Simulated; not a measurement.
## antifluorite-structured Ac₂Si

Computed with an electronic-structure code (plane waves, PAW, 600 eV cutoff): PBEsol, scalar-relativistic, no spin polarisation, 8×8×8 k-mesh, Gaussian smearing of 0.05 eV; PAW files: the program's generated set soft_2.

```yaml
crystal:
  lattice:
    - [0.00000, 3.71527, 3.71527]
    - [3.71527, 0.00000, 3.71527]
    - [3.71527, 3.71527, 0.00000]
  atoms:
    - { symbol: Ac, position: [0.25000, 0.25000, 0.25000] }
    - { symbol: Ac, position: [0.75000, 0.75000, 0.75000] }
    - { symbol: Si, position: [0.00000, 0.00000, 0.00000] }
```

The cell came from substitution into a structure type; whether the compound takes it is for experiment to say.

The cell above was scaled in volume, its shape and atoms being fixed by the lattice's symmetry. Energies are counted from the cell above.

The cell is relaxed to zero pressure at this level.

```
V (Å³/atom)  ΔE (meV/atom)  P (GPa)
      32.82            7.6      1.9
      33.50            1.7      0.9
      34.19            0.0     -0.1
      34.87            2.1     -0.9
      35.56              ?        ?
```

Question: Fill in the withheld row.

Answer: ΔE (meV/atom): 7.7, P (GPa): -1.7.

Question: What do the points give for the equilibrium volume, the bulk modulus and its pressure derivative (third-order Birch–Murnaghan)?

Answer: V0 = 34.14 Å³/atom, B0 = 45 GPa, B0′ isn't fixed: the energies give 3.7, and a fit of the pressures differs by over 0.35.

B0·V0 = 45.0 GPa × 34.14 Å³ = 9.58 eV/atom sets the scale: near the minimum ΔE ≈ ½ B0 V0 x², with x = V/V0 − 1, and a pressure of 0.4 GPa squeezes the volume by about 1 %. At the ends of the curve: x = −3.9 % predicts 7.2 meV/atom and the run gives 7.6; x = +4.1 % predicts 8.2 meV/atom and the run gives 7.7. Compression costs more and expansion less than the parabola says, since the crystal stiffens as it shrinks; B0′ measures that.

No spin–orbit coupling, a notable omission for heavy elements. The run is a metal.

Run times: 5 of the runs behind this (PBEsol single point; inputs of 3 atoms) needed 3.4 to 17 s of wall time each (median 3.6 s), on 4 threads (processor not recorded). Launch command: `dft run input.yaml --threads 4 --pin off --max-ram 4096MiB --backend cpu --events-out ev --progress --plain --runs-dir out`. The program was a development build.
